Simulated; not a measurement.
Input file for the program:

Input:
```yaml
crystal:
  lattice:
    - [0.0, 2.51660826, 2.51660826]
    - [2.51660826, 0.0, 2.51660826]
    - [2.51660826, 2.51660826, 0.0]
  atoms:
    - { symbol: C, position: [0.0, 0.0, 0.0] }
    - { symbol: Y, position: [0.5, 0.5, 0.5] }
kpoints:
  mp_grid: { grid: [14, 14, 14] }
basis: { xc_grid: 2 }
hamiltonian:
  xc: pbesol
  pseudopotentials: { kind: paw }
scf:
  occupations: { method: gaussian, width: 0.05 }
relax:
  f_tol: 0.002
  max_steps: 60
  cell: { stress_tol: 0.015 }
output: { eigenvalues: true }
```

Output (shortened):

```
Pseudopotential: C, paw, valence charge 4
Pseudopotential: Y, paw, valence charge 11
Functional definition: PBEsol
Crystal: 2 atoms, lattice volume = 31.877 Å³
Basis set: ecut = 420 eV, 609 PW (Γ), exchange–correlation on 48×48×48 points (8 copies of the dense FFT grid, shifted against one another)
Bands: 12, of which v1, the nominal top of the filled ones, is band 8 counted from 1 (7 counted from 0)
Symmetry: 48 space group operations
Space group: Fm-3m (ITA 225), of the structure as read, at distance tolerance 3.2e-5 Å
k-points: 104 of 2744
SCF iter   1: F=—  HF=-4041.781646 eV  |F-HF|=—  |Δ(HF+E_count)|=         —  Δρ=7.82e-3  dr2=2.50e-2  ethr=1.77e-3  ⟨swp⟩=5.5  Hψ=6461  notcnv=0
preconditioner: auto → none
SCF iter   2: F=—  HF=-4041.776708 eV  |F-HF|=—  |Δ(HF+E_count)|=   4.94e-3  Δρ=4.49e-3  dr2=8.78e-3  ethr=1.67e-4  ⟨swp⟩=1.2  Hψ=2112  notcnv=0
SCF iter   3: F=—  HF=-4041.774478 eV  |F-HF|=—  |Δ(HF+E_count)|=   2.23e-3  Δρ=5.10e-4  dr2=5.29e-5  ethr=5.86e-5  ⟨swp⟩=2.0  Hψ=1717  notcnv=0  defer=3
SCF iter   4: F=—  HF=-4041.774470 eV  |F-HF|=—  |Δ(HF+E_count)|=   8.46e-6  Δρ=1.20e-4  dr2=1.86e-6  ethr=3.53e-7  ⟨swp⟩=2.2  Hψ=1955  notcnv=0  defer=2
iter 5 did not close the SCF: its close was put off for the readings that it lacked (scf_convergence_deferred on its scf_iter line)
SCF iter   5: F=-4041.774471 eV  HF=-4041.774471 eV  |F-HF|=6.54e-8  |Δ(HF+E_count)|=   6.60e-7  Δρ=1.76e-5  dr2=8.63e-8  ethr=1.24e-8  ⟨swp⟩=2.0  Hψ=1400  notcnv=0  defer=2
SCF iter   6: F=-4041.774471 eV  HF=-4041.774471 eV  |F-HF|=8.26e-10  |Δ(HF+E_count)|=   2.37e-8  Δρ=2.71e-6  dr2=1.47e-9  ethr=5.76e-10  ⟨swp⟩=3.0  Hψ=4774  notcnv=0
SCF 1 converged in 6 iterations: F = -4041.774471 eV  dr2 = 1.47e-9
relax step   1: F+E_penalty+E_count = -4041.77447065 eV  Δ(F+E_penalty+E_count) = +0.000e0 eV  max|allowed force component| = 0.0 eV/Å  Δτ_max = 0.0000 Å  P = -0.063 GPa  Ω = 31.877 Å³  (6 SCF iters, dr2 threshold 1.00e-7 eV, accepted)
Crystal: 2 atoms, lattice volume = 31.843 Å³
iter 1 solved again at ethr=2.70e-8 eV; its pass at ethr=3.10e-3 eV (dr2=4.04e-6 eV) is discarded
SCF iter   1: F=—  HF=-4041.774500 eV  |F-HF|=—  |Δ(HF+E_count)|=         —  Δρ=9.24e-5  dr2=3.65e-6  ethr=2.70e-8  ⟨swp⟩=2.1  Hψ=8467  notcnv=0
preconditioner: auto → none
SCF iter   2: F=—  HF=-4041.774501 eV  |F-HF|=—  |Δ(HF+E_count)|=   9.94e-7  Δρ=1.78e-5  dr2=1.41e-7  ethr=2.44e-8  ⟨swp⟩=2.0  Hψ=1516  notcnv=0
iter 3 did not close the SCF: its close was put off for the readings that it lacked (scf_convergence_deferred on its scf_iter line)
SCF iter   3: F=-4041.774501 eV  HF=-4041.774501 eV  |F-HF|=1.21e-9  |Δ(HF+E_count)|=   2.74e-8  Δρ=2.32e-6  dr2=9.61e-10  ethr=9.42e-10  ⟨swp⟩=2.0  Hψ=1532  notcnv=0
iter 4 did not close the SCF: its close was put off for the readings that it lacked (scf_convergence_deferred on its scf_iter line)
SCF iter   4: F=-4041.774501 eV  HF=-4041.774501 eV  |F-HF|=5.91e-12  |Δ(HF+E_count)|=   1.29e-9  Δρ=3.60e-7  dr2=1.88e-11  ethr=6.40e-12  ⟨swp⟩=2.5  Hψ=1958  notcnv=0
iter 5 did not close the SCF: its close was put off for the readings that it lacked (scf_convergence_deferred on its scf_iter line)
SCF iter   5: F=-4041.774501 eV  HF=-4041.774501 eV  |F-HF|=1.82e-12  |Δ(HF+E_count)|=  9.55e-12  Δρ=5.76e-8  dr2=4.82e-13  ethr=1.00e-12  ⟨swp⟩=1.0  Hψ=1248  notcnv=0
SCF iter   6: F=-4041.774501 eV  HF=-4041.774501 eV  |F-HF|=4.55e-13  |Δ(HF+E_count)|=  4.55e-13  Δρ=7.47e-9  dr2=1.39e-14  ethr=1.00e-12  ⟨swp⟩=1.0  Hψ=2912  notcnv=0
SCF 2 converged in 6 iterations: F = -4041.774501 eV  dr2 = 1.39e-14
relax step   2: F+E_penalty+E_count = -4041.77450058 eV  Δ(F+E_penalty+E_count) = -2.993e-5 eV  max|allowed force component| = 0.0 eV/Å  Δτ_max = 0.0000 Å  P = +0.082 GPa  Ω = 31.843 Å³  energy of the carried Pulay correction = +3.194e-5 eV  (6 SCF iters, dr2 …
Crystal: 2 atoms, lattice volume = 31.862 Å³
iter 1 solved again at ethr=8.71e-9 eV; its pass at ethr=3.10e-3 eV (dr2=1.31e-6 eV) is discarded
SCF iter   1: F=—  HF=-4041.774486 eV  |F-HF|=—  |Δ(HF+E_count)|=         —  Δρ=5.25e-5  dr2=1.18e-6  ethr=8.71e-9  ⟨swp⟩=2.0  Hψ=8473  notcnv=0
preconditioner: auto → none
SCF iter   2: F=—  HF=-4041.774487 eV  |F-HF|=—  |Δ(HF+E_count)|=   1.57e-6  Δρ=1.01e-5  dr2=4.48e-8  ethr=7.87e-9  ⟨swp⟩=2.0  Hψ=1516  notcnv=0
SCF iter   3: F=—  HF=-4041.774487 eV  |F-HF|=—  |Δ(HF+E_count)|=   8.91e-9  Δρ=1.31e-6  dr2=2.96e-10  ethr=2.99e-10  ⟨swp⟩=2.0  Hψ=1527  notcnv=0
SCF iter   4: F=—  HF=-4041.774487 eV  |F-HF|=—  |Δ(HF+E_count)|=  3.99e-10  Δρ=2.18e-7  dr2=6.18e-12  ethr=1.97e-12  ⟨swp⟩=2.5  Hψ=1926  notcnv=0
iter 5 did not close the SCF: its close was put off for the readings that it lacked (scf_convergence_deferred on its scf_iter line)
SCF iter   5: F=-4041.774487 eV  HF=-4041.774487 eV  |F-HF|=4.55e-13  |Δ(HF+E_count)|=  4.55e-12  Δρ=3.13e-8  dr2=1.19e-13  ethr=1.00e-12  ⟨swp⟩=1.0  Hψ=1248  notcnv=0
iter 6 did not close the SCF: its close was put off for the readings that it lacked (scf_convergence_deferred on its scf_iter line)
SCF iter   6: F=-4041.774487 eV  HF=-4041.774487 eV  |F-HF|=0.00e0  |Δ(HF+E_count)|=  4.55e-13  Δρ=3.08e-9  dr2=2.54e-15  ethr=1.00e-12  ⟨swp⟩=1.0  Hψ=1248  notcnv=0
iter 7 did not close the SCF: its close was put off for the readings that it lacked (scf_convergence_deferred on its scf_iter line)
SCF iter   7: F=-4041.774487 eV  HF=-4041.774487 eV  |F-HF|=3.64e-12  |Δ(HF+E_count)|=  2.73e-12  Δρ=5.66e-10  dr2=7.06e-17  ethr=1.00e-12  ⟨swp⟩=1.0  Hψ=1248  notcnv=0
iter 8 did not close the SCF: its close was put off for the readings that it lacked (scf_convergence_deferred on its scf_iter line)
SCF iter   8: F=-4041.774487 eV  HF=-4041.774487 eV  |F-HF|=1.36e-12  |Δ(HF+E_count)|=  9.09e-13  Δρ=7.77e-11  dr2=2.03e-18  ethr=1.00e-12  ⟨swp⟩=1.0  Hψ=1248  notcnv=0
SCF iter   9: F=-4041.774487 eV  HF=-4041.774487 eV  |F-HF|=0.00e0  |Δ(HF+E_count)|=  1.82e-12  Δρ=1.69e-11  dr2=0.0  ethr=1.00e-12  ⟨swp⟩=1.2  Hψ=2928  notcnv=0
SCF 3 converged in 9 iterations: F = -4041.774487 eV  dr2 = 0.0
relax step   3: F+E_penalty+E_count = -4041.77448744 eV  Δ(F+E_penalty+E_count) = -1.679e-5 eV  max|allowed force component| = 0.0 eV/Å  Δτ_max = 0.0000 Å  P =  0.000 GPa  Ω = 31.862 Å³  energy of the carried Pulay correction = +1.387e-5 eV  (9 SCF iters, accepted)
Crystal: 2 atoms, lattice volume = 31.862 Å³
iter 1 solved again at ethr=8.09e-8 eV; its pass at ethr=3.10e-3 eV (dr2=1.21e-5 eV) is discarded
SCF iter   1: F=—  HF=-4041.774479 eV  |F-HF|=—  |Δ(HF+E_count)|=         —  Δρ=8.40e-7  dr2=2.19e-10  ethr=8.09e-8  ⟨swp⟩=3.3  Hψ=10236  notcnv=0
preconditioner: auto → none
SCF iter   2: F=—  HF=-4041.774482 eV  |F-HF|=—  |Δ(HF+E_count)|=   2.38e-6  Δρ=4.88e-7  dr2=8.52e-11  ethr=1.46e-12  ⟨swp⟩=2.8  Hψ=2391  notcnv=0
SCF iter   3: F=—  HF=-4041.774482 eV  |F-HF|=—  |Δ(HF+E_count)|=  9.55e-12  Δρ=2.97e-7  dr2=2.16e-11  ethr=1.00e-12  ⟨swp⟩=1.0  Hψ=1248  notcnv=0
SCF iter   4: F=—  HF=-4041.774482 eV  |F-HF|=—  |Δ(HF+E_count)|=  1.82e-12  Δρ=1.31e-7  dr2=9.08e-12  ethr=1.00e-12  ⟨swp⟩=1.3  Hψ=1288  notcnv=0
iter 5 did not close the SCF: its close was put off for the readings that it lacked (scf_convergence_deferred on its scf_iter line)
SCF iter   5: F=-4041.774482 eV  HF=-4041.774482 eV  |F-HF|=9.09e-13  |Δ(HF+E_count)|=  9.09e-13  Δρ=5.48e-8  dr2=1.51e-12  ethr=1.00e-12  ⟨swp⟩=1.0  Hψ=1248  notcnv=0
iter 6 did not close the SCF: its close was put off for the readings that it lacked (scf_convergence_deferred on its scf_iter line)
SCF iter   6: F=-4041.774482 eV  HF=-4041.774482 eV  |F-HF|=1.36e-12  |Δ(HF+E_count)|=  3.64e-12  Δρ=3.46e-8  dr2=6.36e-13  ethr=1.00e-12  ⟨swp⟩=1.0  Hψ=1248  notcnv=0
iter 7 did not close the SCF: its close was put off for the readings that it lacked (scf_convergence_deferred on its scf_iter line)
SCF iter   7: F=-4041.774482 eV  HF=-4041.774482 eV  |F-HF|=4.55e-13  |Δ(HF+E_count)|=  9.09e-13  Δρ=1.71e-8  dr2=1.50e-13  ethr=1.00e-12  ⟨swp⟩=1.0  Hψ=1248  notcnv=0
iter 8 did not close the SCF: its close was put off for the readings that it lacked (scf_convergence_deferred on its scf_iter line)
SCF iter   8: F=-4041.774482 eV  HF=-4041.774482 eV  |F-HF|=9.09e-13  |Δ(HF+E_count)|=    0.00e0  Δρ=9.85e-9  dr2=5.04e-14  ethr=1.00e-12  ⟨swp⟩=1.0  Hψ=1248  notcnv=0
SCF iter   9: F=-4041.774482 eV  HF=-4041.774482 eV  |F-HF|=0.00e0  |Δ(HF+E_count)|=    0.00e0  Δρ=2.88e-9  dr2=3.93e-15  ethr=1.00e-12  ⟨swp⟩=2.3  Hψ=3291  notcnv=0
SCF 4 converged in 9 iterations: F = -4041.774482 eV  dr2 = 3.93e-15
relax step   4: F+E_penalty+E_count = -4041.77448161 eV  Δ(F+E_penalty+E_count) = +5.829e-6 eV  max|allowed force component| = 0.0 eV/Å  Δτ_max = 0.0000 Å  P = -0.001 GPa  Ω = 31.862 Å³  stress off target by 6.60e-4 GPa  SCF on the basis re-selected at this …
basis re-selected at this cell: Δ(F+E_penalty+E_count) = +5.829e-6 eV, ΔP = -0.001 GPa vs the last step
the relaxation is at rest under the 48 symmetry operations that the run kept from its start: a minimum is not shown …
SCF converged after 9 iterations
Stability not checked: this state was not tested for a lower state beside it, because too few of the mixer's solves of this state at the end of the SCF gave a …
Free energy (F): -4041.774482 eV
Harris-Foulkes:  -4041.774482 eV  (|F-HF|=0.00e0)
Internal energy: -4041.772909 eV  (E = F + TS)
E sigma→0 (E₀):  -4041.773695 eV
Entropy (-TS):   -0.001573 eV (-0.786 meV/atom)
Fermi energy:    10.395162 eV
--- Per-component energies (eV) ---
  E_band       = -67.503604
  E_kinetic    = 391.693419
  E_local      = -557.595423  (includes V_loc(G=0)·N_el)
  E_nonlocal   = 78.398833
  E_hartree    = 169.215615
  E_xc         = -219.920617
  E_vxc        = -258.190385  (∫ρ·V_xc dr)
  E_paw        = -2867.887447  (= ΣΔE_a)
  E_vpaw       = -60.241289  (= ΣTr[D̂ρ^β])
  E_aug_tail   = 0.000010  (compensation charges beyond the density's cutoff)
  E_ewald      = -1035.847173
  E_core_change = 0.169873  (= ΣΔE_core)
  E_smearing   = -0.001573  (= −TS)
  E_closure    =  0.000000  (closes the sum)
  Σ components = -4041.774482   (vs F -4041.774482, Δ=0.00e0)
  [band-id]    e_kinetic+e_local+e_nonlocal+2·e_hartree+e_vxc+e_vpaw+e_augmentation_tail = -67.503604   (vs E_band -67.503604, Δ=-7.63e-8)
--- Forces (eV/Å), atoms counted from 1 ---
  atom   1  C      0.00000000     0.00000000     0.00000000
  atom   2  Y      0.00000000     0.00000000     0.00000000
  max |Σ_I F_I| component: 0.0 eV/Å
--- Stress (GPa, compression-positive) ---
       -0.000660       0.000000       0.000000
        0.000000      -0.000660       0.000000
        0.000000       0.000000      -0.000660
  P = ⅓ Tr σ = -0.0007 GPa (-0.007 kbar)
--- Band table (eV; the first three rows and the last of 104) ---
  k-point 0: bands = ["-29.8207", "-9.6133", "-9.6133", "-9.6133", "0.9135", "12.0126", "12.0126", "12.0126", "13.7479", "13.7479", "13.7479", "15.4992"]
  k-point 1: bands = ["-29.8165", "-9.6587", "-9.6169", "-9.6169", "1.0118", "11.5785", "11.7323", "11.7323", "13.8954", "13.8954", "13.9071", "15.8473"]
  k-point 2: bands = ["-29.8047", "-9.7831", "-9.6268", "-9.6268", "1.2914", "10.6792", "11.1521", "11.1521", "14.1483", "14.2543", "14.2543", "16.7014"]
  k-point 103: bands = ["-29.7068", "-10.1389", "-10.0451", "-9.9088", "2.3671", "9.4681", "9.6902", "9.7865", "14.4449", "15.7794", "18.3129", "18.6302"]
--- Relaxed structure (3 steps of the walk, 2 accepted, 1 SCFs on fresh bases) ---
  F+E_penalty+E_count = -4041.77448161 eV   max|allowed force component| = 0.0 eV/Å   (the final SCF, on the basis selected at the relaxed cell)
  cell:  # Å, volume = 31.8621 Å³
    - [0.0, 2.5162178834495696, 2.5162178834495696]
    - [2.5162178834495696, 0.0, 2.5162178834495696]
    - [2.5162178834495696, 2.5162178834495696, 0.0]
  atoms:
    - { symbol: C, position: [1.9621026395813899e-47, -1.9167884908612652e-47, -2.143359234461888e-47] }
    - { symbol: Y, position: [0.5, 0.5, 0.5] }
```

Cost: very roughly 6 core-seconds on shared cores.

The start of the workflow was typed in or built on a structure type; the Crystallography Open Database copy checked does not list it. Its standing as an ambient phase is unchecked. The PBEsol relaxation kept the symmetry of its start; whether a distortion lowers the energy is not shown. The run is not spin-polarised. Scalar-relativistic: spin–orbit coupling is off unless named, which matters more the heavier the elements.

Potentials: the later of the program's two PAW sets.

The program is a plane-wave DFT code.
